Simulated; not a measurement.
An input:

Input:
```yaml
crystal:
  lattice:
    - [3.2454343103, 0.0, 0.0]
    - [0.0, 3.2454343103, 0.0]
    - [0.0, 0.0, 6.8850285156]
  atoms:
    - { symbol: Nb, position: [0.0, 0.5, 0.7006336766] }
    - { symbol: Nb, position: [0.5, 0.0, 0.2993663234] }
    - { symbol: Si, position: [0.0, 0.0, 0.0] }
    - { symbol: Si, position: [0.5, 0.5, 0.0] }
    - { symbol: O, position: [0.5, 0.0, 0.6091453417] }
    - { symbol: O, position: [0.0, 0.5, 0.3908546583] }
kpoints:
  mp_grid: { grid: [13, 13, 6] }
basis: { xc_grid: 2 }
hamiltonian:
  xc: pbesol
  pseudopotentials: { kind: paw }
scf:
  occupations: { method: gaussian, width: 0.05 }
relax:
  f_tol: 0.002
  max_steps: 60
  cell: { stress_tol: 0.015 }
output: { eigenvalues: true }
```

Task: How many symmetry operations and irreducible k-points will the run report?

Result: 16 operations, 112 of 1014 k-points.

Task: With a cutoff of 420 eV, how many plane waves at Γ?

Result: 1431.

It took around 70 core-seconds (rough) on shared server cores.

Space group P4/nmm. The start of the workflow was typed in or built on a structure type; neither database checked (COD, Materials Project) lists it. Whether it is the stable phase at ambient conditions was not checked. Symmetry was held in the PBEsol relaxation; its stability against distortions is not shown here. No spin polarisation was allowed.

Potentials: the later of the program's two PAW sets.

The program is a plane-wave DFT code.
